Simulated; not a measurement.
The relaxed structure here is a generated cell of Au: the first start was made by placing the elements on the sites of a structure type, and the end was not matched to a known phase here, so it may be hypothetical. Known forms of Au include space group No. 225.

One stationary structure of Au. Space group R-3m (No. 166). Level of theory: r2SCAN (plane waves to 500 eV, PAW, scalar-relativistic).

```cif
data_Au6
_chemical_formula_sum 'Au6'
_space_group_name_H-M_alt 'R-3m :H'
_space_group_IT_number 166
_space_group_name_Hall '-R 3 2"'
_cell_length_a 2.83018
_cell_length_b 2.83018
_cell_length_c 15.80357
_cell_angle_alpha 90.000
_cell_angle_beta 90.000
_cell_angle_gamma 120.000
loop_
_atom_site_label
_atom_site_type_symbol
_atom_site_symmetry_multiplicity
_atom_site_Wyckoff_symbol
_atom_site_fract_x
_atom_site_fract_y
_atom_site_fract_z
_atom_site_occupancy
Au1 Au 6 c 0.00000 0.00000 0.08748 1
```
(The calculation used a cell of 2 atoms; values per cell refer to that cell.)

For Au, the volume per atom is 18.27 Å³. The band gap is no gap (metallic) and the density of states at the Fermi level is about 0.29 states/eV/atom (0.05 eV Fermi–Dirac broadening, 19×19×19 k-mesh). The shortest distances comes out as Au–Au 2.76 Å and the k-mesh is 19×19×19.

Band energies at high-symmetry points (eV from the Fermi level; labels of this space group; no spin-orbit coupling), from −5 eV up to 1.3 eV:

```tsv
point	energies
Γ	-4.49 -4.49 -4.47 -4.47 -2.77 -2.77 -2.69 -2.69 -1.06
T	-4.60 -4.60 -4.42 -4.37 -4.37 -3.28 -3.28 -2.11 -2.11
H2	-4.89 -4.15 -3.83 -3.55 -3.13 -1.98
H0	-4.89 -4.15 -3.83 -3.55 -3.13 -1.98
L	-3.56 -3.46 -3.11 -2.08 -1.66 -1.54 0.21
S0	-4.98 -4.78 -4.04 -3.91 -3.55 -3.23 -1.95
S2	-4.98 -4.78 -4.04 -3.91 -3.55 -3.23 -1.95
F	-4.13 -3.90 -2.81 -2.28 -1.61 -1.59 1.28
```

No spin polarisation in the result.

The run could not lose the symmetry of its start, so the end can be a saddle point.
